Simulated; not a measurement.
According to PBEsol (plane waves, PAW), IrC in the rock salt structure (Fm-3m) relaxes to a = 4.352 Å. C has 6 nearest neighbours from 2.18 Å (octahedral). Against the elements it lies at 1.40 eV/atom, with no fitted shifts.

Electronic character: metallic (no gap). Gap from PBEsol with spin–orbit coupling: none (metallic).

An equation-of-state fit gives a bulk modulus of 3440 kbar. The relaxed-ion elastic constants in GPa are C11 = 497, C12 = 271, C44 = -102.

The start of the workflow was typed in or built on a structure type; neither database checked (COD, Materials Project) lists it. Its standing as an ambient phase is unchecked. The PBEsol relaxation kept the symmetry of its start. At this level the phase is dynamically unstable (imaginary phonons). No spin polarisation was allowed. Its formation energy is positive at this level, so the cell may be metastable or incomplete. As this level gives no gap, shear constants depend on the k-mesh and smearing (Fermi–Dirac, 0.1 eV here). The references are the lowest solids computed at this level, not always the standard phases. Scalar-relativistic: spin–orbit coupling is off unless named, which matters more the heavier the elements.

Potentials: the earlier of the program's two PAW sets. The files were generated under PBE; for other functionals the program regenerates the frozen cores, and for LDA and PBEsol the local potential too.
